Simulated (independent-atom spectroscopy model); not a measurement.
Simulated: angle-resolved photoelectron peak ratio of a uniform film on a substrate, with effective attenuation lengths from TPP-2M inelastic mean free paths (nominal band gaps) corrected for elastic scattering by the single-scattering albedo, Dirac-Hartree-Slater cross sections, magic-angle geometry in the dipole approximation. Angles are from the surface normal. Film Pd (11.29 g/cm³) on Si (2.33 g/cm³), photon energy 1486.7 eV, peaks Pd 3d5/2 (film) and Si 2s (substrate).

Attenuation lengths: 1.24 nm for the film peak in the film, 1.40 nm for the substrate peak in the film and 2.75 nm in the substrate.

Question: The model is R = R∞·[1 − exp(−d/(L_f cos θ))]/exp(−d/(L_s cos θ)), with L_f and L_s the lengths of the film and substrate peaks in the film, and R∞ = 5.641 the ratio of the two bulk signals. How thick is the film?

| emission angle (°) | film/substrate ratio |
| --- | --- |
| 0 | 20.6 |
| 10 | 21.2 |
| 20 | 23.2 |
| 30 | 27.3 |
| 40 | 35.5 |
| 45 | 42.6 |
| 50 | 53.8 |
| 55 | 72.7 |

Answer: d = 2.1 nm. At normal emission 1 − exp(−d/L_f) = 0.817 and exp(−d/L_s) = 0.224, which gives R ≈ 20.6.
